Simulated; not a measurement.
SnSe:
```
CELL_PARAMETERS angstrom
      2.14701    -6.00800     0.00000
      2.14701     6.00800     0.00000
      0.00000     0.00000     4.29872
ATOMIC_POSITIONS crystal
  Sn 0.12889 0.87111 0.75000
  Sn 0.87111 0.12889 0.25000
  Se 0.35665 0.64335 0.75000
  Se 0.64335 0.35665 0.25000
```

Relaxed with PBE. Special points in fractions of this cell's reciprocal vectors: Γ (0.000, 0.000, 0.000); Y (-0.500, 0.500, 0.000); C0 (-0.282, 0.718, 0.000); Σ0 (0.282, 0.282, 0.000); Z (0.000, 0.000, 0.500); A0 (0.282, 0.282, 0.500); E0 (-0.282, 0.718, 0.500); T (-0.500, 0.500, 0.500); S (0.000, 0.500, 0.000); R (0.000, 0.500, 0.500).

List the band energies nearest the valence-band maximum at these points for DFT-PBE with PAW potentials.

In eV from the valence-band maximum; about four levels below and three above (degenerate sets whole), none deeper than 8.9 eV; points with the same levels are listed once.

| k | below | above |
|---|---|---|
| Γ | -3.09 -2.30 -1.78 -0.71 | 3.50 3.86 3.92 |
| Y | -2.30 -2.18 -1.80 -0.75 | 0.32 3.50 3.63 |
| C0 | -1.86 -1.78 -1.06 -0.21 | 0.86 1.05 1.45 |
| Z | -1.76 -1.76 -0.34 -0.34 | 0.80 0.80 1.50 1.50 |
| A0 | -3.30 -3.30 -1.88 -1.88 | 2.48 2.48 4.78 4.78 |
| T | -1.71 -1.71 -0.96 -0.96 | 1.32 1.32 1.98 1.98 |
| S | -1.92 -1.67 -0.60 -0.41 | 1.13 1.15 1.22 |
| R | -3.77 -3.77 -1.82 -1.82 | 2.47 2.47 4.79 4.79 |

Space group Cmcm. This is a known high-temperature phase of the composition, computed here at zero pressure and temperature. Symmetry was held in the PBE relaxation; whether a distortion lowers the energy is not shown. A crystal of weakly bound layers computed without a dispersion correction: the cell and the soft elastic constants depend strongly on that. Scalar-relativistic: spin–orbit coupling is off unless named, which matters more the heavier the elements.

Potentials: the later of the program's two PAW sets.
